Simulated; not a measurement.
```yaml
crystal:
  lattice:
    - [0.0, 3.9115727261, 3.9115727261]
    - [3.9115727261, 0.0, 3.9115727261]
    - [3.9115727261, 3.9115727261, 0.0]
  atoms:
    - { symbol: Cm, position: [0.75, 0.75, 0.75], spin: 7.0 }
    - { symbol: Cm, position: [0.5, 0.5, 0.5], spin: 7.0 }
    - { symbol: Pt, position: [0.125, 0.125, 0.125] }
    - { symbol: Pt, position: [0.625, 0.125, 0.125] }
    - { symbol: Pt, position: [0.125, 0.625, 0.125] }
    - { symbol: Pt, position: [0.125, 0.125, 0.625] }
basis:
  ecutwfc: 420
  ecutrho_ratio: 4
kpoints:
  mp_grid: { grid: [8, 8, 8] }
hamiltonian:
  xc: pbe
scf:
  occupations: { method: gaussian, width: 0.05 }
output:
  forces: true
  stress: true
  eigenvalues: true
  populations: true
magnetization:
  spin_polarized: true
```

What does this input ask for?

It asks for a single-point calculation of CmPt2 with PBE (scalar-relativistic), a cutoff of 420 eV (density cutoff 4 times that), a Γ-centred 8×8×8 mesh and Gaussian smearing of 0.05 eV, with collinear spin, starting moments 7.00, 7.00, 0.00, 0.00, 0.00, 0.00 μB on the atoms in order. Forces, stress and eigenvalues are wanted, and also Löwdin populations.

How large is the problem?

108 valence electrons, 2277 plane waves at Γ, 48 symmetry operations and 29 irreducible k-points; it took 12 SCF iterations in all.

Launched as:
```sh
dft run input.yaml --threads 4 --pin off --max-ram 8192MiB --backend cpu --events-out ev --progress --plain --runs-dir out
```

About how long does the run take on 4 threads of Arm Neoverse N1, with other jobs on the host, and how much memory does it need?

About 24 s, with a peak of 0.79 GiB.

The start was a prototype's sites filled with these elements; the Crystallography Open Database holds the compound in this structure.
